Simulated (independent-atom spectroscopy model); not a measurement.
**X-ray reflectivity of HfO₂ / Ti / IrO₂ / Nb₂O₅ / SiC**

Calculated: specular X-ray reflectivity by Parratt recursion with Névot-Croce roughness and Henke factors; no beam divergence or background; θ is the grazing angle of incidence, not 2θ. Photon energy 10000 eV; layers from the top.

```
layer  density (g/cm³)  thickness (nm)  roughness of its top (nm)
 HfO₂             8.37            46.7                       0.35
   Ti             4.14            22.3                       0.82
 IrO₂            11.64            7.34                       0.55
Nb₂O₅             4.02            1.68                       0.35
  SiC             3.21       substrate                       0.56
```

(θ (°), log₁₀ R): (0.060, -0.02), (0.070, -0.03), (0.080, -0.03), (0.090, -0.04), (0.100, -0.04), (0.110, -0.04), (0.120, -0.05), (0.130, -0.05), (0.140, -0.06), (0.150, -0.07), (0.160, -0.07), (0.170, -0.08), (0.180, -0.09), (0.190, -0.09), (0.200, -0.10), (0.210, -0.11), (0.220, -0.12), (0.230, -0.14), (0.240, -0.15), (0.250, -0.17), (0.260, -0.20), (0.270, -0.24), (0.280, -0.30), (0.290, -0.39), (0.300, -0.51), (0.310, -0.65), (0.320, -0.74), (0.330, -0.97), (0.340, -0.96), (0.350, -0.95), (0.360, -1.31), (0.370, -1.31), (0.380, -1.14), (0.390, -1.45), (0.400, -1.61), (0.410, -1.28), (0.420, -1.45), (0.430, -2.22), (0.440, -1.61), (0.450, -1.36), (0.460, -1.62), (0.470, -2.43), (0.480, -1.91), (0.490, -1.68), (0.500, -1.91), (0.510, -2.28), (0.520, -2.00), (0.530, -1.90), (0.540, -2.19), (0.550, -2.54)

The reflectivity stays below one half from 0.29° on. Away from its ends the grid shows 5 minima deeper than 0.02 in log₁₀ R, and log₁₀ R is -2.5 at 0.55°.
